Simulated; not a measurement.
Problem. LiNbO₃ in space group R-3c (No. 167; Li on 6a, Nb on 6b, O on 18e) is relaxed with PBEsol (plane waves, PAW). What lattice parameters of the conventional cell result?

Solution. a = 5.183 Å, c = 13.648 Å.

Problem. Give the free coordinates with the occupied sites.

Solution. In one choice of origin and axes:

```tsv
atom	site	symmetry	x	y	z
Li	6a	32	0.0000	0.0000	0.2500
Nb	6b	-3.	0.0000	0.0000	0.0000
O	18e	.2	0.3796	0.3796	0.2500
```

Problem. Is it a metal or does it have a gap at this level?

Solution. A gap of 2.55 eV, indirect.

The first step of the workflow began from a Materials Project structure, measured or hypothetical; the Crystallography Open Database files this formula in space group No. 167, but the cells were not matched. It is not the phase usual at ambient conditions (space group No. 161). The PBEsol relaxation kept the symmetry of its start; whether a distortion lowers the energy is not shown. The run is not spin-polarised. Spin–orbit coupling is left out wherever it is not named.

Potentials: the earlier of the program's two PAW sets. The files were generated under PBE; for other functionals the program regenerates the frozen cores, and for LDA and PBEsol the local potential too.
